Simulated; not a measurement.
A starting guess for Ga$_{2}$O$_{3}$:

```xyz
40
Lattice="5.0275 0.0000 0.0000 0.0000 8.6378 0.0000 0.0000 0.0000 9.2833" Properties=species:S:1:pos:R:3 pbc="T T T"
Ga     3.4031     1.3147     1.9216
Ga     1.6244     7.3231     6.5633
Ga     4.1381     5.6336     6.5633
Ga     0.8894     3.0042     1.9216
Ga     3.4368     7.2549     0.1495
Ga     1.5907     1.3829     4.7911
Ga     4.1045     2.9360     4.7911
Ga     0.9230     5.7018     0.1495
Ga     0.8708     0.2617     0.0594
Ga     4.1567     8.3761     4.7011
Ga     1.6430     4.5806     4.7011
Ga     3.3845     4.0572     0.0594
Ga     3.4504     1.3302     7.3728
Ga     1.5771     7.3076     2.7311
Ga     4.0909     5.6491     2.7311
Ga     0.9366     2.9887     7.3728
O      4.9169     4.4243     1.3145
O      0.1106     4.2135     5.9562
O      2.6244     0.1054     5.9562
O      2.4031     8.5324     1.3145
O      1.7249     7.2454     8.4107
O      3.3026     1.3924     3.7690
O      0.7888     2.9265     3.7690
O      4.2387     5.7113     8.4107
O      0.1011     7.1201     1.2560
O      4.9264     1.5177     5.8977
O      2.4127     2.8012     5.8977
O      2.6148     5.8366     1.2560
O      2.4197     5.7735     6.0100
O      2.6078     2.8643     1.3684
O      0.0940     1.4546     1.3684
O      4.9335     7.1832     6.0100
O      1.7254     1.4546     8.1730
O      3.3021     7.1832     3.5314
O      0.7883     5.7735     3.5314
O      4.2392     2.8643     8.1730
O      3.3046     4.3284     3.8229
O      1.7229     4.3094     8.4645
O      4.2367     0.0095     8.4645
O      0.7908     8.6283     3.8229
```

Task: What pressure and largest force component does DFT-r²SCAN with PAW potentials find here?

Result: 1.5 GPa and 0.24 eV/Å.

Task: Cell and atoms are relaxed under the start's symmetry. What changes?

Result: The volume grows by 0.7 % and the energy changes by -2 meV/atom; space group Pna2_1. Structure at the end of this first relaxation, on a coarse k-mesh:
```xyz
40
Lattice="5.0422 0.0000 0.0000 0.0000 8.6732 0.0000 0.0000 0.0000 9.2856" Properties=species:S:1:pos:R:3 pbc="T T T"
Ga     3.4210     1.3161     1.9216
Ga     1.6212     7.3571     6.5644
Ga     4.1424     5.6527     6.5644
Ga     0.8999     3.0205     1.9216
Ga     3.4672     7.2713     0.1637
Ga     1.5751     1.4019     4.8066
Ga     4.0962     2.9347     4.8066
Ga     0.9460     5.7386     0.1637
Ga     0.9020     0.2780     0.0425
Ga     4.1403     8.3953     4.6853
Ga     1.6191     4.6146     4.6853
Ga     3.4231     4.0586     0.0425
Ga     3.4912     1.3070     7.3847
Ga     1.5511     7.3663     2.7419
Ga     4.0722     5.6436     2.7419
Ga     0.9700     3.0296     7.3847
O      4.9305     4.4396     1.3145
O      0.1118     4.2337     5.9573
O      2.6329     0.1029     5.9573
O      2.4094     8.5703     1.3145
O      1.7472     7.2931     8.4170
O      3.2950     1.3802     3.7742
O      0.7739     2.9565     3.7742
O      4.2684     5.7168     8.4170
O      0.1364     7.1523     1.2554
O      4.9058     1.5209     5.8982
O      2.3847     2.8157     5.8982
O      2.6575     5.8575     1.2554
O      2.4154     5.7894     6.0057
O      2.6268     2.8839     1.3629
O      0.1057     1.4527     1.3629
O      4.9365     7.2205     6.0057
O      1.7620     1.4819     8.1684
O      3.2802     7.1914     3.5256
O      0.7591     5.8185     3.5256
O      4.2831     2.8548     8.1684
O      3.2814     4.3205     3.8263
O      1.7609     4.3527     8.4691
O      4.2820    -0.0161     8.4691
O      0.7603     8.6893     3.8263
```

The start was built on the κ-Al$_{2}$O$_{3}$ structure type, that of the metastable κ phase of Ga$_{2}$O$_{3}$ (often called ε). The stable phase at ambient conditions is monoclinic β (space group No. 12). The cell was relaxed with r²SCAN under the symmetry of its start; whether a distortion lowers the energy is not shown.

Potentials: the later of the program's two PAW sets.
